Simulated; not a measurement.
Unnamed-code input:

Unnamed-code input:
```yaml
crystal:
  lattice:
    - [3.2320711816, 0.0, 0.0]
    - [0.0, 3.2320711816, 0.0]
    - [0.0, 0.0, 3.2320711816]
  atoms:
    - { symbol: Rh, position: [0.5, 0.5, 0.5] }
    - { symbol: Hf, position: [0.0, 0.0, 0.0] }
kpoints:
  mp_grid: { grid: [13, 13, 13] }
  band_path:
    path:
      - [[0.0, 0.0, 0.0], [0.0, 0.5, 0.0], [0.5, 0.5, 0.0], [0.0, 0.0, 0.0], [0.5, 0.5, 0.5], [0.0, 0.5, 0.0]]  # Γ-X-M-Γ-R-X
      - [[0.5, 0.5, 0.5], [0.5, 0.5, 0.0]]  # R-M
    npoints: 18
basis: { xc_grid: 2 }
hamiltonian:
  xc: pbesol
  pseudopotentials: { kind: paw }
scf:
  n_extra_bands: 8
  convergence: { dr2_threshold: 0.0000000001 }
  occupations: { method: gaussian, width: 0.1 }
checkpoint: { write: metal.run }
output:
  forces: true
  stress: true
  eigenvalues: true
  cutoff_correction: 700 eV
  dos:
    e_range: [-15.0, 12.0]
    de: 0.05
    nscf_kmesh: { grid: [19, 19, 19] }
    projected: { site_lists: { cell: [Hf, Rh] } }
```

Output (shortened):

```
Pseudopotentials: kind: paw
Pseudopotential: Rh, paw, valence charge 17
Pseudopotential: Hf, paw, valence charge 26
Functional definition: PBEsol
Crystal: 2 atoms, lattice volume = 33.763 Å³
Basis set: ecut = 420 eV, 691 PW (Γ), exchange–correlation on 48×48×48 points (8 copies of the dense FFT grid, shifted against one another)
Bands: 30, of which v1, the nominal top of the filled ones, is band 22 counted from 1 (21 counted from 0)
Symmetry: 48 space group operations
Space group: Pm-3m (ITA 221), of the structure as read, at distance tolerance 3.2e-5 Å
k-points: 84 of 2197
PAW frozen core: Rh, regenerated for the run's functional, and the local potential with it
PAW frozen core: Hf, regenerated for the run's functional, and the local potential with it
Initial wavefunctions: pseudopotential atomic-orbital guess
Eigensolver: davidson
Functional: x = pbesol(κ = 0.804, μ = 0.12345679012345678), c = pbesol(β = 0.046)
SCF iter   1: F=—  HF=-21938.436097 eV  |F-HF|=—  |Δ(HF+E_count)|=         —  Δρ=1.76e-2  dr2=1.67e-1  ethr=1.77e-3  ⟨swp⟩=5.2  Hψ=9408  notcnv=0  defer=26
all-band conjugate gradients solve this SCF's bands
preconditioner: auto → Kerker (q_TF=auto, 2.841 Å⁻¹)
SCF iter   2: F=—  HF=-21938.420761 eV  |F-HF|=—  |Δ(HF+E_count)|=   1.53e-2  Δρ=8.24e-3  dr2=4.17e-2  ethr=3.88e-4  ⟨swp⟩=1.3  Hψ=3215  notcnv=0  defer=50
preconditioner: auto → Resta (q_TF=auto, 2.841 Å⁻¹)
SCF iter   3: F=—  HF=-21938.415533 eV  |F-HF|=—  |Δ(HF+E_count)|=   5.23e-3  Δρ=1.32e-3  dr2=7.23e-4  ethr=9.70e-5  ⟨swp⟩=1.1  Hψ=2314  notcnv=0  defer=50
SCF iter   4: F=—  HF=-21938.415459 eV  |F-HF|=—  |Δ(HF+E_count)|=   7.33e-5  Δρ=3.78e-4  dr2=7.93e-5  ethr=1.68e-6  ⟨swp⟩=2.4  Hψ=3771  notcnv=0  defer=50
SCF iter   5: F=—  HF=-21938.415360 eV  |F-HF|=—  |Δ(HF+E_count)|=   9.98e-5  Δρ=1.75e-4  dr2=5.97e-6  ethr=1.84e-7  ⟨swp⟩=2.1  Hψ=3912  notcnv=0  defer=50
SCF iter   6: F=—  HF=-21938.415336 eV  |F-HF|=—  |Δ(HF+E_count)|=   2.35e-5  Δρ=2.88e-5  dr2=1.42e-7  ethr=1.39e-8  ⟨swp⟩=2.1  Hψ=3915  notcnv=0  defer=50
SCF iter   7: F=—  HF=-21938.415337 eV  |F-HF|=—  |Δ(HF+E_count)|=   6.10e-7  Δρ=4.17e-6  dr2=4.44e-9  ethr=3.31e-10  ⟨swp⟩=2.1  Hψ=3380  notcnv=0  defer=50
SCF iter   8: F=—  HF=-21938.415337 eV  |F-HF|=—  |Δ(HF+E_count)|=  2.76e-10  Δρ=1.06e-6  dr2=2.98e-10  ethr=1.03e-11  ⟨swp⟩=2.8  Hψ=3892  notcnv=0  defer=50
SCF iter   9: F=-21938.415337 eV  HF=-21938.415337 eV  |F-HF|=7.28e-12  |Δ(HF+E_count)|=  1.82e-10  Δρ=2.33e-7  dr2=9.47e-12  ethr=1.00e-12  ⟨swp⟩=8.8  Hψ=10837  notcnv=0
SCF 1 converged in 9 iterations: F = -21938.415337 eV  dr2 = 9.47e-12
NSCF: frozen V_eff on 110 k-points
NSCF: frozen V_eff on 220 k-points
SCF converged after 9 iterations
Free energy (F): -21938.415337 eV
Harris-Foulkes:  -21938.415337 eV  (|F-HF|=7.28e-12)
Internal energy: -21938.407688 eV  (E = F + TS)
E sigma→0 (E₀):  -21938.411512 eV
Entropy (-TS):   -0.007649 eV (-3.824 meV/atom)
Estimated correction to a cutoff of 700 eV: -0.003635 eV
Fermi energy:    22.670381 eV
--- Per-component energies (eV) ---
  E_band       = 12.186641
  E_kinetic    = 999.647802
  E_local      = -6350.761156  (includes V_loc(G=0)·N_el)
  E_nonlocal   = -880.648831
  E_hartree    = 2822.006635
  E_xc         = -519.546913
  E_vxc        = -545.477511  (∫ρ·V_xc dr)
  E_paw        = -10332.246167  (= ΣΔE_a)
  E_vpaw       = 1145.412085  (= ΣTr[D̂ρ^β])
  E_aug_tail   = 0.000838  (compensation charges beyond the density's cutoff)
  E_ewald      = -7678.387187
  E_core_change = 1.527291  (= ΣΔE_core)
  E_smearing   = -0.007649  (= −TS)
  E_closure    = 0.000000  (closes the sum)
  Σ components = -21938.415337   (vs F -21938.415337, Δ=0.00e0)
  [band-id]    e_kinetic+e_local+e_nonlocal+2·e_hartree+e_vxc+e_vpaw+e_augmentation_tail = 12.186498   (vs E_band 12.186641, Δ=-1.43e-4)
--- Forces (eV/Å), atoms counted from 1 ---
  atom   1  Rh     0.00000000     0.00000000     0.00000000
  atom   2  Hf     0.00000000     0.00000000     0.00000000
  max |Σ_I F_I| component: 0.0 eV/Å
--- Stress (GPa, compression-positive) ---
        0.000025       0.000000       0.000000
        0.000000       0.000025       0.000000
        0.000000       0.000000       0.000025
  P = ⅓ Tr σ = 0.0000 GPa (0.000 kbar)
  The stress holds the Pulay correction. Without it, at fixed plane waves, as pw.x and ABINIT print it: P = -0.0709 GPa
  The stress includes an estimate of the error left by incomplete SCF convergence (largest component 0.0003 GPa).
--- Band table (eV; the first three rows and the last of 84) ---
  k-point 0: bands = ["-56.0484", "-39.6373", "-23.9672", "-23.9672", "-23.9672", "-8.1587", "-8.1587", "-8.1587", "10.4237", "10.4237", "10.4237", "10.4352", "10.4352", "10.4352", "10.4470", "14.4108", "17.3297", "17.3297", "20.1651", "20.1651", "20.1651", "24.0162", "24.0162", "27.7568", "27.7568", "27.7568", "30.6028", "30.6028", "30.6028", "37.8044"]
  k-point 1: bands = ["-56.0482", "-39.6365", "-23.9702", "-23.9668", "-23.9668", "-8.1819", "-8.1577", "-8.1577", "10.4223", "10.4244", "10.4244", "10.4327", "10.4356", "10.4356", "10.4461", "14.5385", "17.3872", "17.4176", "20.1525", "20.1525", "20.1945", "23.8933", "24.0577", "27.2407", "27.2407", "27.6884", "30.1958", "31.2413", "31.2413", "37.7088"]
  k-point 2: bands = ["-56.0476", "-39.6342", "-23.9784", "-23.9657", "-23.9657", "-8.2458", "-8.1552", "-8.1552", "10.4185", "10.4256", "10.4256", "10.4259", "10.4373", "10.4373", "10.4435", "14.9108", "17.5562", "17.6617", "20.1202", "20.1202", "20.2779", "23.5472", "24.1454", "26.2996", "26.2996", "27.4982", "29.2829", "32.5462", "32.5462", "37.4903"]
  k-point 83: bands = ["-56.0388", "-39.5909", "-24.0118", "-24.0116", "-24.0116", "-8.4629", "-8.4629", "-8.4618", "10.4185", "10.4185", "10.4185", "10.4208", "10.4498", "10.4498", "10.4501", "18.9031", "19.0084", "19.0084", "20.3590", "20.3590", "20.4128", "21.7458", "21.7458", "28.3390", "28.3390", "28.8334", "30.6000", "31.8018", "31.8018", "32.2224"]
  band table: 30 of 30 bands, residual norms ≤ 1.0e-3 eV
```

Cost: very roughly 19 core-seconds on shared cores.

The workflow started from an entry of the Crystallography Open Database (COD). Its standing as an ambient phase is unchecked. The cell was relaxed with PBEsol under the symmetry of its start; its stability against distortions is not shown here. The run is not spin-polarised. Spin–orbit coupling is left out wherever it is not named.

Potentials: the later of the program's two PAW sets.

The unnamed code is a plane-wave DFT program.
